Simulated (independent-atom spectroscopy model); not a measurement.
Angle-resolved photoemission from 11 nm TiSi₂ on InP

Model calculation of the angle-resolved photoelectron peak ratio of a uniform film on a substrate, with effective attenuation lengths from TPP-2M inelastic mean free paths (nominal band gaps) corrected for elastic scattering by the single-scattering albedo, Dirac-Hartree-Slater cross sections, magic-angle geometry in the dipole approximation. Angles are from the surface normal. Film TiSi₂ (3.92 g/cm³) on InP (4.81 g/cm³), photon energy 5414.7 eV, peaks Ti 1s (film) and In 2p3/2 (substrate).

Attenuation lengths: 0.924 nm for the film peak in the film, 2.85 nm for the substrate peak in the film and 2.98 nm in the substrate.

The ratio is R = R∞·[1 − exp(−d/(L_f cos θ))]/exp(−d/(L_s cos θ)), with L_f and L_s the first two lengths and R∞ = 0.2727 the ratio of the bulk signals, which holds the third.

```csv
emission angle (°),film/substrate ratio
0,13.0
10,13.8
20,16.7
30,23.7
40,42.4
45,64.6
50,112
55,231
```
